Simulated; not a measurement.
BeS:
```cif
data_BeS
_chemical_formula_sum 'Be1 S1'
_space_group_name_H-M_alt 'P 1'
_space_group_IT_number 1
_cell_length_a 3.39136
_cell_length_b 3.39136
_cell_length_c 3.39136
_cell_angle_alpha 60.000
_cell_angle_beta 60.000
_cell_angle_gamma 60.000
loop_
_space_group_symop_operation_xyz
  'x, y, z'
loop_
_atom_site_label
_atom_site_type_symbol
_atom_site_fract_x
_atom_site_fract_y
_atom_site_fract_z
_atom_site_occupancy
Be1 Be 0.00000 0.00000 0.00000 1
S1 S 0.25000 0.25000 0.25000 1
```

Relaxed with LDA.

Problem. Give the optical modes at the zone centre with their infrared and Raman activity from DFPT, DFT-LDA with PAW potentials.

Solution. Transverse frequencies, without the LO–TO term; a row sums one degenerate level.

```json
[
 {"ω (cm⁻¹)": "593", "degeneracy": "3", "IR ((D/Å)²/amu)": "23.31", "Raman (Å⁴/amu)": "52", "activity": "IR+Raman", "symmetry": "T2"}
]
```

Problem. How high does the top mode go among those that the LO–TO term moves?

Solution. 680 cm⁻¹ for q along x.

Space group F-43m (zinc blende). The cell was relaxed with LDA under the symmetry of its start.

Potentials: the earlier of the program's two PAW sets. The files were generated under PBE; for other functionals the program regenerates the frozen cores, and for LDA and PBEsol the local potential too.
